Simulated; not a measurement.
SnO₂:
```xyz
6
Lattice="4.7597 0.0000 0.0000 0.0000 4.7602 0.0000 0.0000 0.0000 3.2008" Properties=species:S:1:pos:R:3 pbc="T T T"
Sn     2.3798     2.3801     1.6004
Sn     0.0000     0.0000     0.0000
O      1.4555     1.4567     0.0000
O      3.3042     3.3035     0.0000
O      3.8353     0.9234     1.6004
O      0.9244     3.8368     1.6004
```

Relaxed with r²SCAN.

Task: Give charges and volumes of the independent atoms from Bader basins, r²SCAN in a plane-wave PAW code.

Result: 

```tsv
atom	Bader charge (e)	Bader volume (Å³)
Sn1	+2.62	9.9
O3	-1.31	13.2
```

Space group P4_2/mnm (rutile). The cell was relaxed with r²SCAN under the symmetry of its start. Scalar-relativistic: spin–orbit coupling is off unless named, which matters more the heavier the elements.

Potentials: the later of the program's two PAW sets.
